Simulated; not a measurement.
Formation energies at 0 K from DFT-PBE with PAW potentials, against the elements in the same set-up, with no fitted corrections:

| phase | ΔH_f (eV/atom) |
|---|---|
| Mg2Sn, fluorite or antifluorite type | -0.192 |
| MgO, rock salt | -2.671 |
| SnO2, rutile | -1.597 |
| SnO, P4/nmm (Sn on 2c, O on 2a) | -1.249 |
| Mg3SnO, anti-perovskite | -1.022 |

Q: Is Mg3SnO, anti-perovskite stable against these phases and the elements?

A: The lowest competing mixture is 0.60 Mg2Sn + 0.40 MgO (fractions of atoms) at -1.183 eV/atom, so it lies 161 meV/atom above it and would decompose. The full set behind this holds at least three quarters of the ordered compounds of these elements in the selection from the Crystallography Open Database that was checked; others could change the result.

Typed or built starts, not in the databases checked: Mg3SnO, anti-perovskite. Weakly bound layers, chains or molecules computed without a dispersion correction, so cells and soft constants are ill determined: SnO, P4/nmm (Sn on 2c, O on 2a). All cells were relaxed under the symmetry of their starts (and spin orders); stability against distortions was not tested throughout. Spin–orbit coupling is left out wherever it is not named.

Potentials: the later of the program's two PAW sets.

Formation energies count from the lowest solids of the elements computed at the same level, not from gases.
